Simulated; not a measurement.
Pt$_{3}$W:
```
CELL_PARAMETERS angstrom
      3.92282     0.00000     0.00000
      0.00000     3.92282     0.00000
      0.00000     0.00000     3.92282
ATOMIC_POSITIONS crystal
  Pt 0.00000 0.50000 0.50000
  Pt 0.50000 0.50000 0.00000
  Pt 0.50000 0.00000 0.50000
  W  0.00000 0.00000 0.00000
```

Relaxed with PBEsol. Special points in fractions of this cell's reciprocal vectors: Γ (0.000, 0.000, 0.000); X (0.000, 0.500, 0.000); M (0.500, 0.500, 0.000); R (0.500, 0.500, 0.500).

Problem. List the band energies nearest the Fermi level at these points for PBEsol with spin–orbit coupling in a plane-wave PAW code.

Solution. In eV from the Fermi level; about four levels below and three above (degenerate sets whole), none deeper than 8.9 eV; points with the same levels are listed once.

| k | below | above |
|---|---|---|
| Γ | -0.27 -0.27 -0.27 -0.27 | 0.85 0.85 0.85 0.85 |
| X | -0.32 -0.32 -0.14 -0.14 | 0.57 0.57 2.59 2.59 |
| M | -0.42 -0.42 -0.30 -0.30 | 0.04 0.04 1.13 1.13 |
| R | -0.64 -0.64 -0.64 -0.64 | 0.54 0.54 1.33 1.33 1.33 1.33 |

Space group Pm-3m (Cu3Au type). A made-up cell: these elements were put on the sites of a structure type; neither database checked (COD, Materials Project) lists it. Its standing as an ambient phase is unchecked. The cell was relaxed with PBEsol under the symmetry of its start; its stability against distortions is not shown here. The run is not spin-polarised.

Potentials: the earlier of the program's two PAW sets. The files were generated under PBE; for other functionals the program regenerates the frozen cores, and for LDA and PBEsol the local potential too.
